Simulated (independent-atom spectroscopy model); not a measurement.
# Tb₄InGe₄Rh: ion backscattering

Material: Tb₄InGe₄Rh, density 8.671 g/cm³ (from a DFT-relaxed cell). Simulated ion backscattering from a thin film (Rutherford cross sections with L'Ecuyer screening, mean atomic weights, no energy loss or resonances); ideal resolution, and atoms about as light as the ion give no peak.

Input settings:

```yaml
task: "rbs"
elements: ["Tb", "In", "Ge", "Rh"]
counts: [4, 1, 4, 1]
density: 8.671   # g/cm^3
ion: "He"
ion_energy: 2.0   # MeV
scattering_angle: 165   # deg
```

Conditions: 2 MeV ⁴He ions, scattering angle 165°.

```tsv
energy (keV)	assignment	relative intensity	kinematic factor	cross section (b/sr)
1610	Ge	24.3	0.8050	1.36
1716	Rh	12.0	0.8581	2.69
1744	In	14.2	0.8719	3.18
1811	Tb	100.0	0.9057	5.59
```

Problem. How do the shares of the listed intensity compare with the atomic fractions?

Solution. Tb: 66.4 % of the intensity, 40.0 % of the atoms; Ge: 16.1 % of the intensity, 40.0 % of the atoms; In: 9.5 % of the intensity, 10.0 % of the atoms; Rh: 8.0 % of the intensity, 10.0 % of the atoms. The Rutherford cross section grows roughly as Z².
